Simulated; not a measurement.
## C interstitial in LaGeRu

Level of theory: PBEsol, no spin polarisation, scalar-relativistic; plane waves to 420 eV (PAW set soft_2), k-mesh 3×3×3.

The relaxed host crystal (no gap at this level of theory):

```yaml
crystal:
  lattice:
    - [4.28771, 0.00000, 0.00000]
    - [0.00000, 4.28771, 0.00000]
    - [0.00000, 0.00000, 6.98154]
  atoms:
    - { symbol: Ge, position: [0.00000, 0.50000, 0.81529] }
    - { symbol: Ge, position: [0.50000, 0.00000, 0.18471] }
    - { symbol: La, position: [0.00000, 0.50000, 0.31172] }
    - { symbol: La, position: [0.50000, 0.00000, 0.68828] }
    - { symbol: Ru, position: [0.00000, 0.00000, 0.00000] }
    - { symbol: Ru, position: [0.50000, 0.50000, 0.00000] }
```

Supercell of 24 atoms, rows of the matrix [[0,-2,0],[2,0,0],[-1,1,1]] times the cell vectors; C interstitial at (0.100, 0.400, 0.071) in fractions of the cell above. Atoms are relaxed at the host's cell, from a start shaken by 0.05 Å near the defect.

Task: How does the lattice relax around the defect?

Result: Nearest atoms to the added C: relaxed Ge 2.04 Å, Ru 2.05 Å, Ru 2.05 Å, Ru 2.05 Å, Ru 2.05 Å, La 2.38 Å.

```
charge  gap of the cell on the mesh (eV)
     0                              0.00
```

Formation energy of the neutral defect: 1.27 eV, taking atoms from and to the elements' standard states (no corrections for gases), so it belongs to those chemical potentials alone.

Caveats: small supercell, so energies and levels can be off by tenths of an eV; one random start near the defect, so other minima are possible.

Wall-clock times, where recorded: PBEsol single point (24 atoms), 3.8 s; PBEsol cell relaxation (6 atoms), 15 s; PBEsol relaxation (25 atoms), 2.3 min. They ran on 8 threads of Intel Xeon 6975P-C (Granite Rapids). Launch command: `dft run input.yaml --threads 8 --pin off --max-ram 14336MiB --backend cpu --events-out ev --progress --plain --runs-dir out`. This isn't a like-for-like benchmark. The machines were shared, and the program was a development build.
